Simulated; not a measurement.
**SnSe₂, one structure, two calculations**

Cell: an entry of the Crystallography Open Database (COD) whose atoms were relaxed with PBE, the cell held.

```xyz
3
Lattice="3.8110 0.0000 0.0000 -1.9055 3.3004 0.0000 0.0000 0.0000 6.1360" Properties=species:S:1:pos:R:3 pbc="T T T"
Sn    0.0000    0.0000    0.0000
Se    0.0000    2.2003    1.6058
Se    1.9055    1.1001    4.5302
```

Atom numbers follow the list; atoms alike are taken as one site, whose name carries the number of the first.

First run. Level of theory: DFT, PBE, plane waves and PAW, scalar-relativistic, 420 eV cutoff, Γ-centred 13×13×7 k-points, Fermi–Dirac smearing 0.02 eV.

```csv
site,atom,V_zz (10²¹ V/m²),η
Sn,1,-0.18,0.00
Se,2,-4.64,0.00
```

Second run. The same atoms and settings, except that the functional is r2SCAN and the cutoff is 500 eV.

Question: What does the second run give?

Answer: 

| site | atom | V_zz | η | change of V_zz |
| --- | --- | --- | --- | --- |
| Sn | 1 | -0.097 | 0.00 | +0.08 |
| Se | 2 | -5.09 | 0.00 | -0.45 |

The largest change of V_zz is on Se, from -4.64 to -5.09. In per cent, |V_zz| changes by +10 on Se (all sites that start above 0.5). Isomer shifts (Sn against SnO₂, from the density at the nucleus and a line fitted to measured compounds for each functional; the lines scatter by about 0.1 mm/s, so smaller changes between functionals mean little): Sn 1.37 → 1.37 mm/s.

Without spin–orbit coupling (the program notes it for Sn) the gradients can shift by some per cent, and by up to a factor of two, as the program warns.
For the second run: The largest force is 0.3 eV/Å, so the atoms aren't at the calculated equilibrium and relaxing them would move these values. With these PAW files V_zz is typically within 2 to 3 % of all-electron values, but misses above 10 % occur on Sn.

Timing: of two timed runs behind this (inputs of 3 atoms), the shorter took 44 s of wall time and the longer 67 s, on one thread of Arm Neoverse V2. Launch command: `dft run input.yaml --threads 1 --pin off --max-ram 3072MiB --backend cpu --events-out ev --progress --plain --runs-dir out`. The hosts were shared with other jobs. The program was a development build.
